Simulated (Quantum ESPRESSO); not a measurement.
Space group R-3m, hexagonal axes (No. 166); a = b = 6.1182 Å, c = 12.1213 Å, α = β = 90.00°, γ = 120.00°

| atom | site | symmetry | x | y | z |
|---|---|---|---|---|---|
| Cl | 6c | 3m | 0.0000 | 0.0000 | 0.2911 |
| I | 3b | -3m | 0.0000 | 0.0000 | 0.5000 |
| Cs | 3a | -3m | 0.0000 | 0.0000 | 0.0000 |
(The calculation used a cell of 4 atoms; values per cell refer to that cell.)

The PBEsol cell relaxed from Materials Project entry mp-22990 was given an isotropic strain of -1.5 % on all lattice vectors, and the atoms were relaxed again.

Question: What does PBEsol (pw.x of Quantum ESPRESSO, ONCV potentials, without SOC) give for the electronic structure near the Fermi level?

Answer: The PBEsol gap is indirect, 2.09 eV, from F to 57 % of the way from Z to Γ; the smallest direct gap is 2.43 eV. Spin-orbit coupling is left out, which matters for elements this heavy: edges can move by tenths of an eV.
